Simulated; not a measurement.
Input and command of a calculation (plane waves; scalar-relativistic PAW potentials unless the input names others):

```yaml
crystal:
  lattice:
    - [5.292, 0.0, 0.0]
    - [0.0, 5.292, 0.0]
    - [0.0, 0.0, 5.292]
  atoms:
    - { symbol: S, position: [0.0, 0.0, 0.0] }
    - { symbol: H, position: [0.5, 0.5, 0.5] }
    - { symbol: Rb, position: [0.5, 0.5, 0.0] }
    - { symbol: Rb, position: [0.5, 0.0, 0.5] }
    - { symbol: Rb, position: [0.0, 0.5, 0.5] }
basis:
  ecutwfc: 420
kpoints:
  mp_grid: { grid: [6, 6, 6] }
hamiltonian:
  xc: pbesol
scf:
  occupations: { method: fermi_dirac, width: 0.3 }
  n_extra_bands: 0
  max_iter: 100
output:
  forces: true
  eigenvalues: true
  stress: true
```

```bash
dft run input.yaml --threads 1 --pin off --max-ram 1228MiB --backend cpu --events-out ev --progress --plain --runs-dir out
```

**Question.** Will this input run?

**Answer.** The program refuses it, because of too few bands (scf.n_extra_bands: not typed → 0). Also changed, but not at fault: scf.occupations: {"method": "gaussian", "width": 0.02} → {"method": "fermi_dirac", "width": 0.3}. With the sound run's settings it is accepted.

Abridged log:
```
Error: inconsistent input (scf.n_extra_bands, scf.occupations.method): n_bands = 17 leaves no empty band above the 17 bands per channel that the deck's 34 electrons occupy, and the occupations search for the Fermi level (a smearing at a finite width, or tetrahedra): a level found among occupied bands alone can fill a metal as an insulator; raise scf.n_extra_bands until at least 18 bands are solved (omitted, it auto-derives to 25) (see scf.n_extra_bands in the input reference)
```